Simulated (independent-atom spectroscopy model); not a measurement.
# X-ray reflectivity of InP / AlN / ZrN / MgO

Simulated: specular X-ray reflectivity by Parratt recursion with Névot-Croce roughness and Henke factors; no beam divergence or background; θ is the grazing angle of incidence, not 2θ. Photon energy 10000 eV; layers from the top.

| layer | density (g/cm³) | thickness (nm) | roughness of its top (nm) |
| --- | --- | --- | --- |
| InP | 4.65 | 1.76 | 0.2 |
| AlN | 3.08 | 1.97 | 0.59 |
| ZrN | 6.73 | 2.93 | 0.66 |
| MgO | 3.58 | substrate | 0.46 |

```
θ (°)  log₁₀ R
  0.1    -0.02
 0.15    -0.03
  0.2    -0.04
 0.25    -0.53
  0.3    -0.93
 0.35    -1.31
  0.4    -1.74
 0.45    -2.27
  0.5    -3.04
 0.55    -3.79
  0.6    -3.12
 0.65    -2.82
  0.7    -2.69
 0.75    -2.67
  0.8    -2.72
 0.85    -2.82
  0.9    -2.97
 0.95    -3.17
    1    -3.40
 1.05    -3.67
  1.1    -3.92
 1.15    -4.05
  1.2    -4.07
 1.25    -4.05
  1.3    -4.05
 1.35    -4.11
  1.4    -4.23
 1.45    -4.40
  1.5    -4.63
 1.55    -4.89
  1.6    -5.06
 1.65    -5.02
  1.7    -4.89
 1.75    -4.79
  1.8    -4.74
 1.85    -4.75
  1.9    -4.81
 1.95    -4.91
    2    -5.05
 2.05    -5.22
```

The reflectivity stays below one half from 0.25° on. Away from its ends the grid shows 3 minima deeper than 0.02 in log₁₀ R, and log₁₀ R is -5.2 at 2.05°.
